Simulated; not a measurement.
YC:
```cif
data_CY
_chemical_formula_sum 'C1 Y1'
_space_group_name_H-M_alt 'P 1'
_space_group_IT_number 1
_cell_length_a 3.55850
_cell_length_b 3.55850
_cell_length_c 3.55850
_cell_angle_alpha 60.000
_cell_angle_beta 60.000
_cell_angle_gamma 60.000
loop_
_space_group_symop_operation_xyz
  'x, y, z'
loop_
_atom_site_label
_atom_site_type_symbol
_atom_site_fract_x
_atom_site_fract_y
_atom_site_fract_z
_atom_site_occupancy
C1 C 0.00000 0.00000 0.00000 1
Y1 Y 0.50000 0.50000 0.50000 1
```

This is the PBEsol-relaxed structure.

Task: All from DFT-PBEsol with PAW potentials, unless another level is named. Predict the bulk modulus (Birch–Murnaghan fit).

Result: 133 GPa.

Task: Predict the elastic constants (relaxed ions, GPa).

Result: C11 = 249, C12 = 74.8, C44 = 56.4.

Space group Fm-3m (rock salt). The start of the workflow was typed in or built on a structure type; the Crystallography Open Database copy checked does not list it. Its standing as an ambient phase is unchecked. The PBEsol relaxation kept the symmetry of its start; of distortions, only those at the zone centre were tested. No spin polarisation was allowed. As this level gives no gap, shear constants depend on the k-mesh and smearing (Fermi–Dirac, 0.1 eV here).

Potentials: the earlier of the program's two PAW sets. The files were generated under PBE; for other functionals the program regenerates the frozen cores, and for LDA and PBEsol the local potential too.
